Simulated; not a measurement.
Given:

LaNbN3:
```cif
data_LaN3Nb
_chemical_formula_sum 'La1 Nb1 N3'
_space_group_name_H-M_alt 'P 1'
_space_group_IT_number 1
_cell_length_a 4.06296
_cell_length_b 4.06296
_cell_length_c 4.06296
_cell_angle_alpha 90.000
_cell_angle_beta 90.000
_cell_angle_gamma 90.000
loop_
_space_group_symop_operation_xyz
  'x, y, z'
loop_
_atom_site_label
_atom_site_type_symbol
_atom_site_fract_x
_atom_site_fract_y
_atom_site_fract_z
_atom_site_occupancy
La1 La 0.00000 0.00000 0.00000 1
Nb1 Nb 0.50000 0.50000 0.50000 1
N1 N 0.50000 0.50000 0.00000 1
N2 N 0.50000 0.00000 0.50000 1
N3 N 0.00000 0.50000 0.50000 1
```

This is the PBEsol-relaxed structure.

Q: All from the unnamed program at the PBEsol level (PAW), unless another level is named. Give the electronic character.

A: metallic (no gap).

Q: Next, the formation energy from the elements (no fitted shifts)?

A: -1.02 eV/atom.

Q: What about the gap with spin–orbit coupling?

A: none (metallic).

Space group Pm-3m (cubic perovskite). The start of the workflow was typed in or built on a structure type; neither database checked (COD, Materials Project) lists it. Whether it is the stable phase at ambient conditions was not checked. The PBEsol relaxation kept the symmetry of its start. At this level the phase is dynamically unstable (imaginary phonons). The workflow began spin-polarised and lost its moments. The references are the lowest solids computed at this level, not always the standard phases (solids in place of the gases). Scalar-relativistic: spin–orbit coupling is off unless named, which matters more the heavier the elements.

Potentials: the earlier of the program's two PAW sets. The files were generated under PBE; for other functionals the program regenerates the frozen cores, and for LDA and PBEsol the local potential too.
